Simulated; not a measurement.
## MoWSe₄ (P-6m2) at 2 levels of theory

One geometry, relaxed with PBE; plane waves with PAW potentials, scalar-relativistic. No spin polarisation. Gaps are the least over mesh and band path; pressure is positive in compression.

```cif
data_structure
_symmetry_space_group_name_H-M 'P-6m2'
_symmetry_Int_Tables_number 187
_cell_length_a 3.3205
_cell_length_b 3.3205
_cell_length_c 15.7215
_cell_angle_alpha 90.000
_cell_angle_beta 90.000
_cell_angle_gamma 120.000
_cell_volume 150.12
loop_
_atom_site_label
_atom_site_type_symbol
_atom_site_symmetry_multiplicity
_atom_site_Wyckoff_symbol
_atom_site_fract_x
_atom_site_fract_y
_atom_site_fract_z
_atom_site_occupancy
Mo1 Mo 1 b 0.00000 0.00000 0.50000 1
W1 W 1 a 0.00000 0.00000 0.00000 1
Se1 Se 2 h 0.33333 0.66667 0.10674 1
Se2 Se 2 i 0.66667 0.33333 0.39386 1
```

```tsv
level	cutoff (eV)	k mesh	gap (eV)	pressure (GPa)
PBE	420	12×12×2	1.22	0.0
```

**Question.** What comes out on the same cell with r2SCAN?

**Answer.**
```tsv
level	cutoff (eV)	k mesh	gap (eV)	pressure (GPa)
r2SCAN	500	12×12×2	1.30	-1.4
```

Spin-orbit coupling matters for the bands of heavy elements and is left out. The cell holds layers, chains or molecules and no dispersion correction was added, so their binding is poorly described.

It was reached by relaxing an invented guess, and it needn't be the stable form of this composition.

Wall-clock times with 6 atoms in the input, where recorded: PBE single point, 2.2 min on one thread of Intel Xeon 6975P-C (Granite Rapids); PBE cell relaxation, 2.4 min on one thread of Intel Xeon 6975P-C (Granite Rapids); r2SCAN single point, 4.7 min on one thread of Intel Xeon at 2.7 GHz. The times give a sense of scale, and aren't a controlled comparison. The hosts were shared, and the program was a development build.
